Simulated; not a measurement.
With DFT-PBEsol with PAW potentials, ZnS in the hexagonal phase (P6_3mc; Pearson symbol hP40) relaxes to a = 3.787 Å, c = 61.865 Å. Zn on 2a has 4 nearest neighbours from 2.32 Å (tetrahedral); Zn on 2b has 4 nearest neighbours from 2.32 Å (tetrahedral); Zn on 2b has 4 nearest neighbours from 2.32 Å (tetrahedral); Zn on 2b has 4 nearest neighbours from 2.32 Å (tetrahedral). Against the elements it lies at -0.82 eV/atom, with no fitted shifts.

It is gapped at this level: 2.09 eV (direct). The valence maximum lies at Γ and the conduction minimum at Γ. HSE06 on the same cell gives 3.47 eV. Electrons at the band edge weigh 0.17 mₑ (isotropic).

The bulk modulus is 78.9 GPa.

The workflow started from a Materials Project entry (that database holds measured and hypothetical structures alike). Its sites differ from those of the usual phase in this space group: another stacking or structure type. The PBEsol relaxation kept the symmetry of its start; its stability against distortions is not shown here. The references are the lowest solids computed at this level, not always the standard phases.

Potentials: the later of the program's two PAW sets.
